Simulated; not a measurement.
CsI (CsCl type, Pm-3m) under volume change, the unnamed program at the HSE06 level (PAW), scaled uniformly.

| V (Å³/atom) | E − E(relaxed) (meV/atom) | P (GPa) |
|---|---|---|
| 45.354 | … | … |
| 46.849 | 6.6 | 0.76 |
| 48.345 | 1.5 | 0.34 |
| 49.840 | 0.0 | 0.00 |
| 51.335 | 1.4 | -0.29 |
| 52.830 | … | … |
| 54.325 | 11.2 | -0.73 |

**Question.** Complete the blanks.

**Answer.** 
- 52.830, E − E(relaxed) (meV/atom): 5.3
- 52.830, P (GPa): -0.53
- 45.354, E − E(relaxed) (meV/atom): 16.0
- 45.354, P (GPa): 1.26

**Question.** What does a third-order Birch–Murnaghan fit give for V₀, B₀ and B′?

**Answer.** V₀ = 49.82 Å³/atom, B₀ = 10.5 GPa, B′ = 5.1.

The HSE06 relaxation kept the symmetry of its start. Spin–orbit coupling is left out wherever it is not named.

Potentials: the later of the program's two PAW sets.
